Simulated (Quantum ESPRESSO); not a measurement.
B$_{6}$As, space group R-3m (No. 166):

```
CELL_PARAMETERS angstrom
      3.06842     1.77155     3.96494
     -3.06842     1.77155     3.96494
      0.00000    -3.54311     3.96494
ATOMIC_POSITIONS crystal
  B  0.01528 0.01528 0.32488
  B  0.98472 0.98472 0.67512
  B  0.32488 0.01528 0.01528
  B  0.67512 0.98472 0.98472
  B  0.01528 0.32488 0.01528
  B  0.98472 0.67512 0.98472
  B  0.82186 0.27247 0.82186
  B  0.17814 0.72753 0.17814
  B  0.82186 0.82186 0.27247
  B  0.17814 0.17814 0.72753
  B  0.27247 0.82186 0.82186
  B  0.72753 0.17814 0.17814
  As 0.60055 0.60055 0.60055
  As 0.39945 0.39945 0.39945
```
Geometry: a computed entry of the Materials Project; it was not checked against measured cells. It is B6As in R-3m; whether this form has been observed was not checked. Stability against distortions was not tested. Forces on the atoms reach 0.10 eV/Å at this level.

| site | Wyckoff letter | site symmetry |
|---|---|---|
| B1 | h | m |
| B2 | h | m |
| As | c | 3m |

Cores are frozen. Against all-electron runs on small test molecules, this scheme's |Vzz| missed by +19 % on B, −8 % on As. Where η passes 0.9 the sign of Vzz means little.

Where does symmetry force the field gradient to vanish or to be axial, and what does the PAW reconstruction of the field gradient on a scalar-relativistic PBE ground state (a modified build of Quantum ESPRESSO, JTH datasets) give?


| site | by symmetry | Vzz (a.u.) | η_Q |
|---|---|---|---|
| B1 | η is free | -0.149 | 0.25 |
| B2 | η is free | 0.026 | 0.91 |
| As | axial, η = 0 (an axis of order 3 or more) | 1.851 | 0.00 |
